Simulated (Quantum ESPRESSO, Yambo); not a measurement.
# Quasiparticle gap of Mg$_{2}$SeS

```
Mg2SeS
1.0
    4.09836     0.00000     0.00000
    0.00000     4.09836     0.00000
    0.00000     0.00000     5.78704
Mg S Se
2 1 1
Direct
  0.50000   0.00000   0.73696
  0.00000   0.50000   0.26304
  0.00000   0.00000   0.50000
  0.50000   0.50000   0.00000
```

Cell and atoms were relaxed with PBEsol from Materials Project entry mp-1222122, within its symmetry.

Starting point: PBE (stringent potentials; pw.x of Quantum ESPRESSO, ONCV potentials, no spin-orbit coupling). G0W0 in Yambo: 4×4×2 Γ-centred k mesh, bands 18 to 323 and a 12 Ry block in the screening, 323 bands in G with the Bruneval-Gonze terminator, plasmon pole fitted at 27.2 eV.

| Property | Result |
|---|---|
| PBE gap along the band path | 2.85 eV |
| PBE gap between the mesh's edge points (Γ → Γ) | 2.85 eV |
| G0W0 gap between the same points | 4.36 eV |

```csv
k point,band,E PBE (eV),E QP (eV),shift (eV),Z
Γ,VB,0.00,-1.16,-1.16,0.79
Γ,CB,2.85,3.20,0.35,0.82
R,VB,-0.08,-1.20,-1.12,0.79
R,CB,4.44,4.97,0.53,0.82
M,VB,-1.04,-2.26,-1.22,0.79
M,CB,3.34,3.64,0.30,0.83
A,VB,-1.40,-2.63,-1.23,0.79
A,CB,5.22,5.61,0.39,0.82
```

Energies count from the PBE valence-band maximum.

Nearest settings tried, and what they do to the gap: 174 bands in G: -1 meV; 174 bands in W, 174 bands in G: -40 meV; 7 Ry block (229 vectors against 489): -56 meV. Not varied: mesh. So the settings aren't converged at that level.

Spin-orbit splittings are left out.

The structure is a Materials Project entry; no match was found in the copy of COD used, and its stability was not checked.
